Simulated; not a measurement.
**How far is this In₂As from the hull?**

Method: DFT PBE, scalar-relativistic, plane waves, PAW. All cells share a 420 eV cutoff and Γ-centred k meshes spaced at most about 0.3 Å⁻¹ (about 0.25 or finer for metals, 2π included). No spin polarisation.

Formation energies are uncorrected and refer to the elements' standard structures at the same level.

All energies are static (0 K, no zero-point motion). The reference form of As is held partly by dispersion forces, which this level lacks.

The competitors are the elements and 2 reference phases of this chemical system (from databases or known types: In3As, InAs), relaxed at the same level; other known phases may be missing.

The candidate was reached from: CeFe2 type (Fd-3m).

```
In As
1.0
     0.00000    4.30601    4.30601
     4.30601    0.00000    4.30601
     4.30601    4.30601    0.00000
In As
4 2
Direct
  0.62500 0.62500 0.62500
  0.12500 0.62500 0.62500
  0.62500 0.62500 0.12500
  0.62500 0.12500 0.62500
  0.00000 0.00000 0.00000
  0.25000 0.25000 0.25000
```

Q: Is it stable, and against what?

A: Not stable. Its formation energy is 0.447 eV/atom. The lowest competing mixture at this composition is this:

```tsv
phase	space group	source	share of atoms	ΔE_f (eV/atom)
In	-	element	0.3333	-0.0017
InAs	F-43m (No. 216)	COD	0.6667	-0.244
```

The lowest database cell of In (-0.0017) lies slightly below the reference, hence the non-zero entry.

The mixture lies at -0.163 eV/atom, and the candidate lies 0.61 eV/atom above it. The candidate matches no cell in the subsets of the Crystallography Open Database and the Materials Project at hand. A phase this far over the hull is unlikely to be made. It has the cubic Laves (C15) type.
